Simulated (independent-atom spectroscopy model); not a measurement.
X-ray reflectivity of WSe₂ / SiC

Model calculation of the specular X-ray reflectivity by Parratt recursion with Névot-Croce roughness and Henke factors; no beam divergence or background; θ is the grazing angle of incidence, not 2θ. Photon energy 17479.3 eV; layers from the top.

```
layer  density (g/cm³)  thickness (nm)  roughness of its top (nm)
 WSe₂             9.06             1.7                       0.57
  SiC             3.21       substrate                       0.57
```

(θ (°), log₁₀ R): (0.100, -0.05), (0.150, -0.96), (0.200, -1.44), (0.250, -1.75), (0.300, -2.00), (0.350, -2.23), (0.400, -2.44), (0.450, -2.65), (0.500, -2.86), (0.550, -3.07), (0.600, -3.29), (0.650, -3.52), (0.700, -3.76), (0.750, -4.01), (0.800, -4.27), (0.850, -4.55), (0.900, -4.85), (0.950, -5.17), (1.000, -5.52), (1.050, -5.90), (1.100, -6.31), (1.150, -6.74), (1.200, -7.12), (1.250, -7.34), (1.300, -7.41), (1.350, -7.46), (1.400, -7.53), (1.450, -7.63), (1.500, -7.77), (1.550, -7.94), (1.600, -8.13), (1.650, -8.35), (1.700, -8.59), (1.750, -8.84)

The reflectivity stays below one half from 0.15° on. Away from its ends the grid shows no minima deeper than 0.02 in log₁₀ R, and log₁₀ R is -8.8 at 1.75°.
